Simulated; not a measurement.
Input and command of a calculation (plane waves; scalar-relativistic PAW potentials unless the input names others):

```yaml
crystal:
  lattice:
    - [-0.0451884845, 3.6316037558, 3.6510026617]
    - [3.6192761859, -0.0062772288, 3.612091406]
    - [3.6497169642, 3.6231332783, -0.0367180071]
  atoms:
    - { symbol: K, position: [0.7548539413, 0.7530001615, 0.7647152036], spin: 2.0 }
    - { symbol: K, position: [0.2322965351, 0.2302126856, 0.2775938165] }
    - { symbol: Pt, position: [0.0128521681, 0.0167871529, -0.0423090201] }
basis:
  ecutwfc: 420
kpoints:
  mp_grid: { grid: [6, 6, 6] }
hamiltonian:
  xc: pbesol
scf:
  occupations: { method: gaussian, width: 0.02 }
  max_iter: 60
output:
  forces: true
  eigenvalues: true
  stress: true
```

```bash
dft run input.yaml --threads 1 --pin off --max-ram 1331MiB --backend cpu --events-out ev --progress --plain --runs-dir out
```

Problem. What will the program do with this input?

Solution. The program refuses it, because of a moment without spin polarisation (crystal.atoms[0].spin: not typed → 2.0). Without that key it is accepted.

Abridged log:
```
Error: inconsistent input (magnetization.spin_polarized): false but per-atom `spin:`, `per_species`, `initial_magnetization`, `magnetic_field`, or `spin_locking` is set
```